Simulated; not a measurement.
ZnCdS2:
```
CELL_PARAMETERS angstrom
      3.92781     0.00000     0.00000
      0.00000     3.92781     0.00000
      0.00000     0.00000     5.65345
ATOMIC_POSITIONS crystal
  Zn 0.00000 0.00000 0.50000
  Cd 0.50000 0.50000 0.00000
  S  0.50000 0.00000 0.27536
  S  0.00000 0.50000 0.72464
```

x, y and z are the axes in which the lattice vectors are written.

Task: Give the high-frequency dielectric tensor and the Born effective charge tensors of the independent atoms from DFPT, plane-wave PAW PBEsol.

Result: 
ε∞:
```
6.26  0.00  0.00
0.00  6.26  0.00
0.00  0.00  6.33
```
Z* of atom 1 (Zn), rows: field, columns: displacement, in e:
```
2.10  0.00  0.00
0.00  2.10  0.00
0.00  0.00  1.85
```
Z* of atom 2 (Cd), rows: field, columns: displacement, in e:
```
2.04  0.00  0.00
0.00  2.04  0.00
0.00  0.00  2.27
```
Z* of atom 3 (S), rows: field, columns: displacement, in e:
```
-2.17   0.00   0.00
 0.00  -1.96   0.00
 0.00   0.00  -2.06
```

Space group P-4m2. The workflow started from a Materials Project entry (that database holds measured and hypothetical structures alike); the Crystallography Open Database copy checked does not list it. Its standing as an ambient phase is unchecked. The PBEsol relaxation kept the symmetry of its start; of distortions, only those at the zone centre were tested. Spin–orbit coupling is left out wherever it is not named.

Potentials: the later of the program's two PAW sets.
